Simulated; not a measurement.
Sb:
```
CELL_PARAMETERS angstrom
      2.18762     1.26302     3.84556
     -2.18762     1.26302     3.84556
      0.00000    -2.52605     3.84556
ATOMIC_POSITIONS crystal
  Sb 0.26732 0.26732 0.26732
  Sb 0.73268 0.73268 0.73268
```

Relaxed with PBE. Special points in fractions of this cell's reciprocal vectors: Γ (0.000, 0.000, 0.000); T (0.500, 0.500, 0.500); H2 (0.761, 0.239, 0.500); H0 (0.500, -0.239, 0.239); L (0.500, 0.000, 0.000); S0 (0.369, -0.369, 0.000); S2 (0.631, 0.000, 0.369); F (0.500, 0.000, 0.500).

### Question
List the band energies nearest the Fermi level at these points for PBE with spin–orbit coupling in a plane-wave PAW code.

### Answer
In eV from the Fermi level; about four levels below and three above (degenerate sets whole), none deeper than 8.9 eV; points with the same levels are listed once.

```tsv
k	below	above
Γ	-1.65 -1.65 -1.47 -1.47	1.71 1.71 2.48 2.48
T	-1.04 -1.04 -0.64 -0.64	0.07 0.07 0.41 0.41
H2	-4.57 -4.57 -0.83 -0.83	0.66 0.66 4.44 4.44
L	-0.34 -0.34 -0.25 -0.25	0.24 0.24 0.61 0.61
S0	-3.12 -3.12 -2.73 -2.73	2.50 2.50 3.07 3.07
F	-3.73 -3.73 -3.30 -3.30	1.63 1.63 4.46 4.46
```

Space group R-3m (A7 (α-As type)). The PBE relaxation kept the symmetry of its start. The Fermi level of a semimetal is unsure by some 0.05 eV on such meshes.

Potentials: the earlier of the program's two PAW sets.
